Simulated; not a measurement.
A starting guess for Yb:

```yaml
crystal:
  lattice:
    - [0.00000, 2.74500, 2.74500]
    - [2.74500, 0.00000, 2.74500]
    - [2.74500, 2.74500, 0.00000]
  atoms:
    - { symbol: Yb, position: [0.00000, 0.00000, 0.00000], spin: 1.0 }
```

**Question.** What pressure does r²SCAN+D4 in a plane-wave PAW code find here?

**Answer.** -2.7 GPa.

**Question.** Cell and atoms are relaxed under the start's symmetry. What changes?

**Answer.** The volume shrinks by 16.1 % and the energy changes by -65 meV/atom; space group Fm-3m. Structure at the end of this first relaxation, on a coarse k-mesh:
```yaml
crystal:
  lattice:
    - [0.00000, 2.58888, 2.58888]
    - [2.58888, 0.00000, 2.58888]
    - [2.58888, 2.58888, 0.00000]
  atoms:
    - { symbol: Yb, position: [0.00000, 0.00000, 0.00000] }
```

The r²SCAN+D4 relaxation kept the symmetry of its start. The workflow began spin-polarised and lost its moments. The 4f shell is in the valence. No Hubbard U is applied. The pairwise dispersion correction was not fitted to metals. Scalar-relativistic: spin–orbit coupling is off unless named, which matters more the heavier the elements.

Potentials: the later of the program's two PAW sets.
